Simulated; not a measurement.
Zr₂AlN in space group P6_3/mmc (No. 194; Zr on 4f, Al on 2d, N on 2a), DFT-PBEsol with PAW potentials, all energies at zero smearing, with the estimated change up to a 700 eV cutoff added, with one set of potentials and settings (totals compare only within such a set). Cell of 8 atoms (4 Zr, 2 Al, 2 N): -18330.232 eV.

```csv
element,reference phase,E (eV/atom)
Zr,"P6/mmm, 3 atoms in the cell",-4128.6456
Al,"Fm-3m, 1 atoms in the cell",-524.5507
N,"P2_13, 8 atoms in the cell",-378.4882
```

Formation energy per atom, worked out: (-18330.232 − 4×(-4128.6456) − 2×(-524.5507) − 2×(-378.4882))/8 = -1.196 eV/atom (-115 kJ per mol of atoms), at 0 K, without zero-point energy or fitted corrections.

The workflow started from a Materials Project entry (that database holds measured and hypothetical structures alike); the Crystallography Open Database copy checked does not list it. Its standing as an ambient phase is unchecked. The PBEsol relaxation kept the symmetry of its start; whether a distortion lowers the energy is not shown. No spin polarisation was allowed. The references are the lowest solids computed at this level, not always the standard phases (solids in place of the gases).

Potentials: the later of the program's two PAW sets.
